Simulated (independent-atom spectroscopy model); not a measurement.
## X-ray reflectivity of AlAs / MgO / MgF₂ / In / Si

Calculated: specular X-ray reflectivity by Parratt recursion with Névot-Croce roughness and Henke factors; no beam divergence or background; θ is the grazing angle of incidence, not 2θ. Photon energy 8047.8 eV; layers from the top.

| layer | density (g/cm³) | thickness (nm) | roughness of its top (nm) |
| --- | --- | --- | --- |
| AlAs | 3.52 | 3.96 | 0.98 |
| MgO | 3.2 | 6.21 | 0.29 |
| MgF₂ | 2.89 | 6.45 | 0.45 |
| In | 6.58 | 1.71 | 0.13 |
| Si | 2.33 | substrate | 0.57 |

```
θ (°)  log₁₀ R
  0.1    -0.01
 0.15    -0.02
  0.2    -0.03
 0.25    -0.16
  0.3    -0.96
 0.35    -1.67
  0.4    -1.31
 0.45    -1.63
  0.5    -2.61
 0.55    -2.41
  0.6    -2.05
 0.65    -2.16
  0.7    -2.65
 0.75    -3.25
  0.8    -2.82
 0.85    -2.67
  0.9    -2.83
 0.95    -3.20
    1    -3.32
 1.05    -3.12
  1.1    -3.08
 1.15    -3.24
  1.2    -3.51
 1.25    -3.68
  1.3    -3.65
 1.35    -3.67
  1.4    -3.80
 1.45    -3.97
  1.5    -4.06
 1.55    -4.06
  1.6    -4.09
 1.65    -4.19
  1.7    -4.31
 1.75    -4.40
  1.8    -4.46
 1.85    -4.56
  1.9    -4.69
 1.95    -4.85
    2    -4.97
 2.05    -5.02
```

The reflectivity stays below one half from 0.3° on. Away from its ends the grid shows 5 minima deeper than 0.02 in log₁₀ R, and log₁₀ R is -5.0 at 2.05°.
